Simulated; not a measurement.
Clean, relaxed (100) surface of ScPt, space group Pm-3m (No. 221) (top face towards +c; atoms held fixed, by place in the list: 1, 2, 3):

```xyz
6
Lattice="3.3034 0.0000 0.0000 0.0000 3.3034 0.0000 0.0000 0.0000 25.2585" Properties=species:S:1:pos:R:3 pbc="T T T"
Sc    1.6517    1.6517    8.5000
Pt    0.0000    0.0000   10.1517
Sc    1.6517    1.6517   11.8034
Pt    0.0000    0.0000   13.3642
Sc    1.6517    1.6517   15.1425
Pt    0.0000    0.0000   16.4744
```

These are results of DFT PBE, scalar-relativistic, plane waves, PAW, not measurements. Plane waves to 420 eV, a k mesh through Γ of 9×9×1 on the computed 6-atom cell and Gaussian smearing (0.10 eV); no spin polarisation. A dipole correction removes the field between periodic images along c.

N (atom) is adsorbed on the top face, one adsorbate per 10.9 Å², and relaxed from 3 starting sites (fractions of a and b). E_ads counts from the clean slab and the free adsorbate (spin-polarised where it has unpaired electrons); negative means bound. Heights count from the highest slab atom after relaxation. Δφ is the top face's. Δp counts per cell along +c. Bonded neighbours lie within 1.25 times the sum of covalent radii (1.35 for H) and, on that scale, within 12 % of the closest. With the adsorbate the cell is lengthened along c to keep the vacuum.

```csv
start,ends at,E_ads (eV),height (Å),shortest contact,Δφ (eV),Δp (e·Å)
"top (Pt) at (0.00, 0.00)","(0.00, 0.00), 1 bonded neighbour (Pt)",-2.12,1.76,N–Pt 1.75 Å,+2.23,-0.125
"bridge (Pt-Pt) at (0.00, 0.50)","(0.00, 0.50), 2 bonded neighbours (Pt)",-3.45,0.78,N–Pt 1.83 Å,+0.80,-0.060
"hollow (over Sc) at (0.50, 0.50)","(0.50, 0.50), 1 bonded neighbour (Sc), largest slab move 0.6 Å",-3.50,0.05,N–Sc 1.95 Å,+0.60,-0.033
```

Among the sites tried, the lowest end comes from the hollow (over Sc) at (0.50, 0.50) start; other sites may lie lower.

Each end is the local minimum or symmetric point that its start leads to.

For at least one of the starts the bottom face's work function also shifts by over 0.1 eV: the slab is too thin to screen the adsorbate, so the work functions aren't converged with thickness.

The adsorbed runs have no spin polarisation, so weakly bound open-shell ends lie too high.

Wall time of the runs, where recorded: PBE cell relaxation (2 atoms), 32 s on one thread of Intel Xeon Platinum 8375C (Ice Lake); PBE single point, 44 s on one thread (processor not recorded); PBE relaxation (4 runs, 6 to 7 atoms), 1.8 to 4.9 min each on one thread (processor not recorded). This isn't a like-for-like benchmark. Some hosts were shared, and the program was a development build.
